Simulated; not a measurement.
# Property card for MoN

MoN:
```
CELL_PARAMETERS angstrom
      5.75014     0.00000     0.00000
     -2.87507     4.97977     0.00000
      0.00000     0.00000     5.65541
ATOMIC_POSITIONS crystal
  Mo 0.51167 0.48833 0.49275
  Mo 0.02334 0.51167 0.99275
  Mo 0.51167 0.02334 0.49275
  Mo 0.48833 0.51167 0.99275
  Mo 0.97666 0.48833 0.49275
  Mo 0.48833 0.97666 0.99275
  Mo 0.00000 0.00000 0.48499
  Mo 0.00000 0.00000 0.98499
  N  0.83348 0.16652 0.74755
  N  0.66695 0.83348 0.24755
  N  0.83348 0.66695 0.74755
  N  0.16652 0.83348 0.24755
  N  0.33305 0.16652 0.74755
  N  0.16652 0.33305 0.24755
  N  0.66667 0.33333 0.22110
  N  0.33333 0.66667 0.72110
```

Space group P6_3mc (No. 186); conventional cell a = b = 5.750 Å, c = 5.655 Å, α = β = 90.00°, γ = 120.00°.

Method: DFT-PBE with PAW potentials. The cell and atoms are relaxed at this level. Other levels are named where they apply.

**Cell and energy**

- Volume per atom = 10.12 Å³
- Density = 9.02 g/cm³
- Formation energy from the elements (no fitted shifts) = -0.39 eV/atom

**Electronic structure**

* **Electronic character**: metallic (no gap)
* **Density of states at the Fermi level**: 0.34 states/eV per atom (mean over ±0.08 eV)

The workflow started from a Materials Project entry (that database holds measured and hypothetical structures alike); the Crystallography Open Database files this formula in space group No. 186, but the cells were not matched. Its standing as an ambient phase is unchecked. Symmetry was held in the PBE relaxation; whether a distortion lowers the energy is not shown. The run is not spin-polarised. The references are the lowest solids computed at this level, not always the standard phases (solids in place of the gases). Scalar-relativistic: spin–orbit coupling is off unless named, which matters more the heavier the elements.

Potentials: the later of the program's two PAW sets.
